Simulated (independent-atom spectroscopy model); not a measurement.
# Angle-resolved photoemission from 11 nm SnO₂ on GaAs

Calculated: angle-resolved photoelectron peak ratio of a uniform film on a substrate, with effective attenuation lengths from TPP-2M inelastic mean free paths (nominal band gaps) corrected for elastic scattering by the single-scattering albedo, Dirac-Hartree-Slater cross sections, magic-angle geometry in the dipole approximation. Angles are from the surface normal. Film SnO₂ (6.28 g/cm³) on GaAs (5.32 g/cm³), photon energy 9251.7 eV, peaks Sn 2p3/2 (film) and As 2s (substrate).

Attenuation lengths: 6.53 nm for the film peak in the film, 9.08 nm for the substrate peak in the film and 11.0 nm in the substrate.

The ratio is R = R∞·[1 − exp(−d/(L_f cos θ))]/exp(−d/(L_s cos θ)), with L_f and L_s the first two lengths and R∞ = 3.074 the ratio of the bulk signals, which holds the third.

```
emission angle (°)  film/substrate ratio
                 0                  8.41
                10                  8.62
                20                  9.31
                30                  10.7
                40                  13.3
                45                  15.5
                50                  18.8
                55                  24.1
```
